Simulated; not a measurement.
## How far is this W₄N from the hull?

Method: DFT PBE, scalar-relativistic, plane waves, PAW. All cells share a 420 eV cutoff and Γ-centred k meshes spaced at most about 0.3 Å⁻¹ (about 0.25 or finer for metals, 2π included). No spin polarisation.

The zero of energy is the elements' standard structures at the same level (N₂ as a molecule); no fitted shifts are applied.

These are static total energies at zero pressure. Spin–orbit coupling, which can matter for W, is left out. A magnetic state wasn't ruled out in cells without spin, among them W4N P-4m2.

The competitors are the elements and 4 reference phases of this chemical system (from databases or known types: W2N3, W3N4, WN, WN2), relaxed at the same level; other known phases may be missing.

The candidate was reached from: random cell.

```
CELL_PARAMETERS angstrom
4.12172 0.00000 0.00000
0.00000 4.12172 0.00000
0.00000 0.00000 4.19562
ATOMIC_POSITIONS crystal
W 0.00000 0.00000 0.00000
W 0.00000 0.50000 0.54910
W 0.50000 0.00000 0.45089
W 0.50000 0.50000 0.00000
N 0.50000 0.50000 0.50000
```

Problem. Where does it stand against these competitors?

Solution. Not stable. Its formation energy is 0.118 eV/atom. The lowest competing mixture at this composition is this:

```tsv
phase	space group	source	share of atoms	ΔE_f (eV/atom)
W	-	element	0.6667	0.000
W2N3	Cm (No. 8)	Materials Project	0.3333	-0.440
```

The mixture lies at -0.147 eV/atom, and the candidate lies 0.27 eV/atom above it (0.26 eV/atom from unrounded values). The candidate matches no cell in the subsets of the Crystallography Open Database and the Materials Project at hand. The margin is far too high for a likely synthesis.
